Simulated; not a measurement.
YSi$_{2}$Pd$_{2}$ in space group I4/mmm (No. 139; Y on 2a, Pd on 4d, Si on 4e) at seven volumes, plane-wave PAW PBE, shape and atoms relaxed at each. One row is withheld.

```csv
V (Å³/atom),P (GPa)
15.668,?
16.185,9.24
16.701,4.25
17.218,0.00
17.734,-3.58
18.251,-6.58
18.768,-9.14
```

Fit the shown pressures and predict the withheld one.

P = (3/2)B₀(x^(7/2) − x^(5/2))[1 + (3/4)(B′ − 4)(x − 1)] with x = (V₀/V)^(2/3). Least squares on the six rows gives V₀ = 17.218 Å³/atom, B₀ = 129 GPa, B′ = 4.63. At V = 15.668, x = 1.0649 and P = 15.15 GPa. The run itself gave 15.11 GPa.

The workflow started from an entry of the Crystallography Open Database (COD). Whether it is the stable phase at ambient conditions was not checked. Symmetry was held in the PBE relaxation; its stability against distortions is not shown here. The run is not spin-polarised.

Potentials: the later of the program's two PAW sets.
